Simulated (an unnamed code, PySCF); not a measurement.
A molecule has these computed properties:

| Quantity | Result |
|---|---|
| orbital gap (B3LYP/def2-TZVPD, PySCF; gas phase, geometry r2SCAN-D4/def2-TZVP) | 4.98 eV |
| vertical ionisation energy (to the doublet) (RI-MP2/CBS(def2-TZVPPD,def2-QZVPPD)+[CCSD(T)-MP2]/def2-TZVPPD, the unnamed code; geometry B3LYP-D3(BJ)/def2-TZVP (unnamed code). Frozen core, no spin-orbit coupling) | 10.9 eV |
| dipole moment (B3LYP/def2-TZVPD, PySCF; gas phase, geometry r2SCAN-D4/def2-TZVP) | 4.79 D |
| highest occupied level (B3LYP/def2-TZVPD, PySCF; gas phase, geometry r2SCAN-D4/def2-TZVP) | -8.31 eV |
| atomisation energy De (CCSD(T)/CBS(def2-TZVPPD,def2-QZVPPD), the unnamed code; geometry B3LYP-D3(BJ)/def2-TZVP (unnamed code). Frozen core, no spin-orbit coupling) | 846.5 kJ/mol |
| mean static polarisability (B3LYP/def2-TZVPD, PySCF; gas phase, geometry r2SCAN-D4/def2-TZVP) | 55.7 bohr³ |

**Question.** Identify it.
A) F3Sn (SMILES [F][Sn]([F])[F], multiplicity 2)
B) BrPb (SMILES [Br][Pb], multiplicity 2)
C) HClPb (SMILES [Cl][PbH])
D) ClFPb (SMILES [F][Pb][Cl])

**Answer.** D, ClFPb (SMILES [F][Pb][Cl]). The others differ: BrPb (SMILES [Br][Pb], multiplicity 2) has atomisation energy De 328.5 kJ/mol (CCSD(T)/CBS(def2-TZVPPD,def2-QZVPPD), the unnamed code) and dipole moment 3.57 D (B3LYP/def2-TZVPD, PySCF; gas phase, geometry B3LYP-D3(BJ)/def2-TZVP); F3Sn (SMILES [F][Sn]([F])[F], multiplicity 2) has dipole moment 3.29 D (B3LYP/def2-TZVPD, PySCF; gas phase, geometry B3LYP-D3(BJ)/def2-SVP) and mean static polarisability 39.5 bohr³ (B3LYP/def2-TZVPD, PySCF; gas phase, geometry B3LYP-D3(BJ)/def2-SVP); HClPb (SMILES [Cl][PbH]) has orbital gap 3.64 eV (B3LYP/def2-TZVPD, PySCF; gas phase, geometry B3LYP-D3(BJ)/def2-TZVP) and dipole moment 3.93 D (B3LYP/def2-TZVPD, PySCF; gas phase, geometry B3LYP-D3(BJ)/def2-TZVP).
